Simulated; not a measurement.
**Calculated 17O nuclear quadrupole resonance for GeSe2O6**

Cell: a computed structure from the Materials Project (it need not be an observed phase).

```
Ge Se O
1.0
     7.79815    0.00000    0.00000
     0.00000    7.79815    0.00000
     0.00000    0.00000    7.79815
Ge Se O
4 8 24
Direct
  0.50000 0.50000 0.50000
  0.50000 0.00000 0.00000
  0.00000 0.50000 0.00000
  0.00000 0.00000 0.50000
  0.83009 0.66991 0.33009
  0.16991 0.16991 0.16991
  0.66991 0.33009 0.83009
  0.33009 0.83009 0.66991
  0.16991 0.33009 0.66991
  0.83009 0.83009 0.83009
  0.33009 0.66991 0.16991
  0.66991 0.16991 0.33009
  0.73886 0.52847 0.47249
  0.26114 0.02847 0.02751
  0.76114 0.47153 0.97249
  0.23886 0.97153 0.52751
  0.47249 0.73886 0.52847
  0.02751 0.26114 0.02847
  0.97249 0.76114 0.47153
  0.52751 0.23886 0.97153
  0.52847 0.47249 0.73886
  0.02847 0.02751 0.26114
  0.47153 0.97249 0.76114
  0.97153 0.52751 0.23886
  0.26114 0.47153 0.52751
  0.73886 0.97153 0.97249
  0.23886 0.52847 0.02751
  0.76114 0.02847 0.47249
  0.52751 0.26114 0.47153
  0.97249 0.73886 0.97153
  0.02751 0.23886 0.52847
  0.47249 0.76114 0.02847
  0.47153 0.52751 0.26114
  0.97153 0.97249 0.73886
  0.52847 0.02751 0.23886
  0.02847 0.47249 0.76114
```

Atoms are numbered from 1 in the order listed; like atoms form one site, named after its first atom.

Method: Kohn–Sham DFT, PBE, plane waves and PAW, scalar-relativistic, 420 eV cutoff, Γ-centred 3×3×3 k-points, Fermi–Dirac smearing 0.02 eV.

17O: I = 5/2, Q = -25.58 mb (year-2017 value). Static lattice, zero field.

Q: Predict the zero-field 17O lines of each site.

A: For I = 5/2 and η = 0 the lines are 3|C_Q|/20 and twice that; η pulls their ratio below 2.

```
site                      atoms  V_zz (10²¹ V/m²)  C_Q (MHz)     η  line frequencies (MHz)
   O  13, 14, 15, 16, 17, 18, …             14.33      -8.86  0.49              1.64, 2.55
```

At this cell the PBE pressure is 6 GPa, so with PBE the cell would grow if it were relaxed. The entry's cell may itself be off. The largest force is 0.6 eV/Å, so the atoms aren't at the calculated equilibrium and relaxing them would move these values.

Hardware: 1 thread of Arm Neoverse V1 (aarch64; 8 cores open to the job, memory cap 2.5 GiB, no GPU), a shared host with a load of 0.4 a core. Wall time 52 s, CPU time 52 s, peak memory 1 GiB.
